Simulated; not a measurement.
Clean, relaxed (111) surface of HfB, space group Fm-3m (No. 225) (top face towards +c; atoms held fixed, by place in the list: 1, 2, 3):

```xyz
6
Lattice="3.4180 0.0000 0.0000 -1.7090 2.9601 0.0000 0.0000 0.0000 23.9770" Properties=species:S:1:pos:R:3 pbc="T T T"
Hf    0.0000    1.9734    8.5000
B     1.7090    0.9867    9.8954
Hf    0.0000    0.0000   11.2908
B     0.0000    1.9734   12.7188
Hf    1.7090    0.9867   14.0349
B     0.0000    0.0000   15.2599
```

Level of theory: DFT PBE, scalar-relativistic, plane waves, PAW. Settings: cutoff 420 eV, Γ-centred mesh 9×9×1 on the computed 6-atom cell, Gaussian smearing of 0.10 eV; no spin polarisation. The cell repeats along c with a dipole correction in the vacuum.

The adsorption energy is E(slab + adsorbate) − E(slab) − E(free adsorbate, spin-polarised where open-shell). With the adsorbate the cell is lengthened along c to keep the vacuum.

(1) CH is put at the bridge (B-B) at (0.50, 0.00) site, one adsorbate per 10.1 Å². What structure does it relax to?

Each end is the local minimum or symmetric point that its start leads to. The slab is only 7.0 Å thick, so the energies aren't converged with thickness.

The adsorbed runs have no spin polarisation, so weakly bound open-shell ends lie too high.

Results:

(1) E_ads = -7.82 eV. Contacts: C–B 1.89 Å, C–Hf 2.47 Å. Bonds within the adsorbate: C–H 1.10 Å.

```xyz
8
Lattice="3.4180 0.0000 0.0000 -1.7090 2.9601 0.0000 0.0000 0.0000 27.0770" Properties=species:S:1:pos:R:3 pbc="T T T"
Hf    0.0000    1.9734    8.5000
B     1.7090    0.9867    9.8954
Hf    0.0000    0.0000   11.2908
B     0.0000    1.9785   12.6360
Hf    1.7090    0.9656   14.0493
B     0.0000   -0.0500   15.4356
C     0.0000    2.1707   15.7816
H     0.0000    1.9724   16.8600
```

Wall times, where recorded: PBE cell relaxation (2 atoms), 3.6 s on 4 threads of Arm Neoverse V2; PBE relaxation (5 runs, 2 to 8 atoms), 74 s to 11 min each on one thread (processor not recorded). Launch command of the longest: `dft run input.yaml --threads 1 --pin off --max-ram 3072MiB --backend cpu --events-out ev --progress --plain --runs-dir out`. The times give a sense of scale, and aren't a controlled comparison. Some hosts were shared with other jobs. The program was a development build.
